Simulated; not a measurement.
In the unnamed program at the PBE level (PAW), LiTl in the CsCl type structure (Pm-3m) relaxes to a = 3.500 Å. Li has 8 nearest neighbours from 3.03 Å (cubic). Its formation energy from the elements is -21 kJ/mol-atom, with no fitted shifts.

Electronic character: metallic (no gap).

The workflow started from a Materials Project entry (that database holds measured and hypothetical structures alike); the Crystallography Open Database files this formula in space group No. 221, but the cells were not matched. Whether it is the stable phase at ambient conditions was not checked. The PBE relaxation kept the symmetry of its start; its stability against distortions is not shown here. The references are the lowest solids computed at this level, not always the standard phases. Spin–orbit coupling is left out wherever it is not named.

Potentials: the later of the program's two PAW sets.
